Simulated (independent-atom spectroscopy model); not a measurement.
# Data sheet for RbMnF₄ from an independent-atom model

Density 3.949 g/cm³ (from a DFT-relaxed cell); formula mass 216 g/mol; mass fractions Rb 39.5 %, Mn 25.4 %, F 35.1 %.

**Neutron scattering length density.** Calculated from tabulated bound coherent scattering lengths (real part) and cross sections, with absorption scaled as 1/v; nuclear scattering only.

Wavelength 1.798 Å.

| Property | Result |
| --- | --- |
| Scattering length density | 2.85 × 10⁻⁶ Å⁻² |
| Critical q | 0.0120 Å⁻¹ |
| Absorption coefficient | 0.151 cm⁻¹ |
| Incoherent coefficient | 0.00992 cm⁻¹ |
| N × coherent cross section (no crystal structure) | 0.265 cm⁻¹ |
| 1/e length, absorption and incoherent | 62.2 mm |
| X-ray scattering length density at Cu Kα (rₑNΣf₁, Henke) | 30.1 × 10⁻⁶ Å⁻² |

**Ion backscattering.** Simulated ion backscattering from a thin film (Rutherford cross sections with L'Ecuyer screening, mean atomic weights, no energy loss or resonances); ideal resolution, and atoms about as light as the ion give no peak.

Conditions: 3 MeV ⁷Li ions, scattering angle 160°.

| energy (keV) | assignment | relative intensity | kinematic factor | cross section (b/sr) |
| --- | --- | --- | --- | --- |
| 666 | F | 18.3 | 0.2219 | 0.0845 |
| 1823 | Mn | 44.9 | 0.6076 | 0.831 |
| 2180 | Rb | 100.0 | 0.7267 | 1.85 |
